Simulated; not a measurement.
A bilayer cut from bulk TiS$_{2}$ (CdI2 type), in the bulk's stacking and in-plane cell, with 15 Å of vacuum. The upper layer (atoms 4 to 6) slides over the lower.

```xyz
6
Lattice="3.4100 0.0000 0.0000 1.7050 2.9531 0.0000 0.0000 0.0000 23.5526" Properties=species:S:1:pos:R:3 pbc="T T T"
S      3.4100     1.9688     7.4878
Ti     0.0000     0.0000     8.8956
S      1.7050     0.9844    10.3007
S      3.4100     1.9688    13.2519
Ti     0.0000     0.0000    14.6571
S      1.7050     0.9844    16.0649
```

In-plane vectors a = (3.410, 0.000) Å, b = (1.705, 2.953) Å, area 10.07 Å². The shift is s times the vector a + b (length 5.906 Å), so s = 1 restores the start. Atoms relax along the normal only. γ = [E(shift) − E(0)] / area.

Method: r2SCAN+rVV10 (plane waves to 500 eV, PAW, scalar-relativistic). k mesh 16×16×1 (Γ-centred), Fermi-Dirac smearing 0.05 eV. Energies are extrapolated to zero smearing. TiS2 is run without spin polarisation. TiS2 was relaxed with its symmetry unable to fall. γ is measured from zero shift.

```tsv
s	γ (mJ/m²)
0.000	0
0.083	19
0.167	43
0.250	49
0.333	46
0.417	57
0.500	85
0.583	withheld
0.667	121
0.750	withheld
0.833	78
0.917	27
```

Fit a Fourier form (three harmonics of 1 − cos and sin) to the given rows and predict γ at s = 0.583.

Least squares on the 10 given rows: γ = (35.5)·[1 − cos(2πs)] + (-31.8)·sin(2πs) + (19.9)·[1 − cos(4πs)] + (12.0)·sin(4πs) + (6.8)·[1 − cos(6πs)] + (1.1)·sin(6πs), in mJ/m²; root-mean-square residual 0.9 mJ/m². At 0.583 the fit gives 108 mJ/m²; the calculation gives 111 mJ/m², so the interpolation is off by -3 (-2.7 %). 

(The slope of γ gives the shear force per area between the displaced halves; near zero shift its curvature is an elastic stiffness.)
